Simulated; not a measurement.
BP2:
```
CELL_PARAMETERS angstrom
      4.56703     0.00000     0.00000
      0.00000     4.56703     0.00000
      0.00000     0.00000    30.00000
ATOMIC_POSITIONS crystal
  B  0.00000 0.00000 0.50000
  B  0.50000 0.50000 0.50000
  P  0.16707 0.66707 0.53309
  P  0.83293 0.33293 0.53309
  P  0.66707 0.83293 0.46691
  P  0.33293 0.16707 0.46691
```
Free-standing layer in the xy plane with vacuum along z and no interaction between images.

Relaxed with PBE. Special points in fractions of this cell's reciprocal vectors: M (0.500, 0.500, 0.000); Γ (0.000, 0.000, 0.000); X (0.000, 0.500, 0.000).

Problem. List the band energies nearest the Fermi level at these points for DFT-PBE with PAW potentials.

Solution. In eV from the Fermi level; about four levels below and three above (degenerate sets whole), none deeper than 8.9 eV; points with the same levels are listed once.

| k | below | above |
|---|---|---|
| M | -1.85 -1.85 -1.02 -1.02 | 0.09 0.09 3.99 3.99 |
| Γ | -2.06 -0.98 -0.90 -0.90 | 2.38 3.08 3.08 |
| X | -2.91 -2.91 -2.17 -2.17 | 0.26 0.26 2.98 2.98 |

Space group P-42_1m (buckled pentagonal (penta-graphene)-type). The layer was typed in or built on a layer type; whether it exists free-standing was not checked. The PBE relaxation kept the symmetry of its start; whether a distortion lowers the energy is not shown.

Potentials: the later of the program's two PAW sets.
